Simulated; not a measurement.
An input:

Input:
```yaml
crystal:
  lattice:
    - [-3.626438779, 3.626438779, 4.5102983286]
    - [3.626438779, -3.626438779, 4.5102983286]
    - [3.626438779, 3.626438779, -4.5102983286]
  atoms:
    - { symbol: Ba, position: [0.75, 0.75, 0.0] }
    - { symbol: Ba, position: [0.25, 0.25, 0.0] }
    - { symbol: Te, position: [0.3638143615, 0.8638143615, 0.227628723] }
    - { symbol: Te, position: [0.6361856385, 0.1361856385, 0.772371277] }
    - { symbol: Te, position: [0.8638143615, 0.6361856385, 0.5] }
    - { symbol: Te, position: [0.1361856385, 0.3638143615, 0.5] }
kpoints:
  mp_grid: { grid: [6, 6, 6] }
hamiltonian:
  xc: r2scan
  pseudopotentials: { kind: paw }
scf:
  occupations: { method: gaussian, width: 0.01 }
relax:
  f_tol: 0.01
  max_steps: 60
  cell: { stress_tol: 0.004 }
output: { eigenvalues: true }
```

**Question.** How many symmetry operations and irreducible k-points will the run report?

**Answer.** 16 operations, 30 of 216 k-points.

**Question.** With a cutoff of 500 eV, how many plane waves at Γ?

**Answer.** 6077.

It took about 110 core-seconds (a rough figure) on shared server cores.

Space group I4/mcm. The workflow started from a Materials Project entry (that database holds measured and hypothetical structures alike); the Crystallography Open Database copy checked does not list it. Its standing as an ambient phase is unchecked. The cell was relaxed with r²SCAN under the symmetry of its start; whether a distortion lowers the energy is not shown. Scalar-relativistic: spin–orbit coupling is off unless named, which matters more the heavier the elements.

Potentials: the later of the program's two PAW sets.

The program is a plane-wave DFT code.
